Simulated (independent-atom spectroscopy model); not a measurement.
X-ray reflectivity of B₄C / Ti / AlN / Co / Si

Model calculation of the specular X-ray reflectivity by Parratt recursion with Névot-Croce roughness and Henke factors; no beam divergence or background; θ is the grazing angle of incidence, not 2θ. Photon energy 17479.3 eV; layers from the top.

```tsv
layer	density (g/cm³)	thickness (nm)	roughness of its top (nm)
B₄C	2.44	38	0.63
Ti	4.26	27.5	0.59
AlN	3.06	15.6	0.59
Co	8.31	13.1	0.13
Si	2.33	substrate	0.6
```

(θ (°), log₁₀ R): (0.060, 0.00), (0.070, 0.00), (0.080, 0.00), (0.090, 0.00), (0.100, 0.00), (0.110, -0.06), (0.120, -0.03), (0.130, -0.47), (0.140, -0.11), (0.150, -0.48), (0.160, -0.17), (0.170, -0.27), (0.180, -0.45), (0.190, -0.31), (0.200, -0.65), (0.210, -0.73), (0.220, -1.11), (0.230, -1.38), (0.240, -2.32), (0.250, -2.92), (0.260, -1.75), (0.270, -1.68), (0.280, -1.49), (0.290, -2.06), (0.300, -1.58), (0.310, -1.84), (0.320, -1.82), (0.330, -2.58), (0.340, -2.17), (0.350, -2.74), (0.360, -4.25), (0.370, -2.86), (0.380, -2.96), (0.390, -2.73), (0.400, -2.36), (0.410, -2.66), (0.420, -2.51), (0.430, -2.70), (0.440, -2.31), (0.450, -2.72), (0.460, -2.80), (0.470, -3.10), (0.480, -3.20), (0.490, -3.30), (0.500, -3.88), (0.510, -4.61), (0.520, -3.60), (0.530, -3.66), (0.540, -3.02), (0.550, -3.36), (0.560, -3.17), (0.570, -3.10), (0.580, -3.05), (0.590, -3.08), (0.600, -3.61), (0.610, -3.36), (0.620, -3.77), (0.630, -3.96), (0.640, -4.28), (0.650, -5.90)

The reflectivity stays below one half from 0.18° on. Away from its ends the grid shows 16 minima deeper than 0.02 in log₁₀ R, and log₁₀ R is -5.9 at 0.65°. Above the critical angle this step would barely resolve the fastest fringes.
